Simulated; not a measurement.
**Is this TiH3Br stable against decomposition?**

Level of theory: DFT PBE, scalar-relativistic, plane waves, PAW. Settings: cutoff 420 eV, Γ-centred meshes spaced at most about 0.3 Å⁻¹, and about 0.25 Å⁻¹ or finer for metals (2π included), Gaussian smearing. No spin polarisation.

Energies over the elements count from the elements' standard structures at the same level (H₂ as a molecule), with no fitted energy shifts. The references include crystalline Br.

These are static total energies at zero pressure. Weakly bound directions are ill-defined at this level, which has no dispersion term (TiBr4 Pa-3). The reference form of Br is held partly by dispersion forces, which this level lacks. With hydrogen, zero-point motion can shift formation energies by some tens of meV/atom.

The competitors are the elements and 9 reference phases of this chemical system (from databases or known types, among them HBr, Ti2H3, Ti4H5, Ti4H7, TiBr2, TiBr3, TiBr4, TiH), relaxed at the same level; some compounds that the Crystallography Open Database lists (Ti7Br16) aren't among them, so the margin is a lower bound.

The candidate was reached from: LaAlO3 type (Pm-3m).

```
Ti H Br
1.0
     3.76068    0.00000    0.00000
     0.00000    3.76068    0.00000
     0.00000    0.00000    3.76068
Ti H Br
1 3 1
Direct
  0.00000 0.00000 0.00000
  0.00000 0.50000 0.00000
  0.00000 0.00000 0.50000
  0.50000 0.00000 0.00000
  0.50000 0.50000 0.50000
```

Question: Where does it stand against these competitors?

Answer: Not stable. Its formation energy is 0.157 eV/atom. The lowest competing mixture at this composition is this:

| phase | space group | source | share of atoms | ΔE_f (eV/atom) |
| --- | --- | --- | --- | --- |
| H₂ gas | - | element | 0.3000 | 0.000 |
| TiBr4 | Pa-3 (No. 205) | Materials Project | 0.2500 | -1.241 |
| TiH2 | I4/mmm (No. 139) | Materials Project | 0.4500 | -0.494 |

The mixture lies at -0.533 eV/atom, and the candidate lies at least 0.69 eV/atom above it. The candidate matches no cell in the subsets of the Crystallography Open Database and the Materials Project at hand. Such a cell could exist only far from equilibrium. 
